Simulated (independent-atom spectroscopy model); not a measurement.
# X-ray reflectivity of ZrO₂ / HfN / Al / CuO / SrTiO₃

Model calculation of the specular X-ray reflectivity by Parratt recursion with Névot-Croce roughness and Henke factors; no beam divergence or background; θ is the grazing angle of incidence, not 2θ. Photon energy 10000 eV; layers from the top.

```csv
layer,density (g/cm³),thickness (nm),roughness of its top (nm)
ZrO₂,5.12,27.6,0.35
HfN,11.97,40.5,0.46
Al,2.33,3.71,0.52
CuO,5.62,4.39,0.7
SrTiO₃,5.12,substrate,0.11
```

(θ (°), log₁₀ R): (0.060, -0.01), (0.070, -0.01), (0.080, -0.01), (0.090, -0.01), (0.100, -0.01), (0.110, -0.01), (0.120, -0.01), (0.130, -0.02), (0.140, -0.02), (0.150, -0.02), (0.160, -0.02), (0.170, -0.02), (0.180, -0.03), (0.190, -0.03), (0.200, -0.03), (0.210, -0.04), (0.220, -0.05), (0.230, -0.06), (0.240, -0.07), (0.250, -0.11), (0.260, -0.24), (0.270, -1.06), (0.280, -0.57), (0.290, -0.28), (0.300, -0.27), (0.310, -0.38), (0.320, -0.67), (0.330, -1.03), (0.340, -0.86), (0.350, -0.71), (0.360, -0.70), (0.370, -0.79), (0.380, -0.98), (0.390, -1.24), (0.400, -1.60), (0.410, -2.27), (0.420, -2.24), (0.430, -1.93), (0.440, -1.75), (0.450, -1.48), (0.460, -1.36), (0.470, -1.45), (0.480, -1.76), (0.490, -2.02), (0.500, -2.06), (0.510, -2.30), (0.520, -2.90), (0.530, -2.45), (0.540, -2.15), (0.550, -2.22)

The reflectivity stays below one half from 0.31° on. Away from its ends the grid shows 4 minima deeper than 0.02 in log₁₀ R, and log₁₀ R is -2.2 at 0.55°.
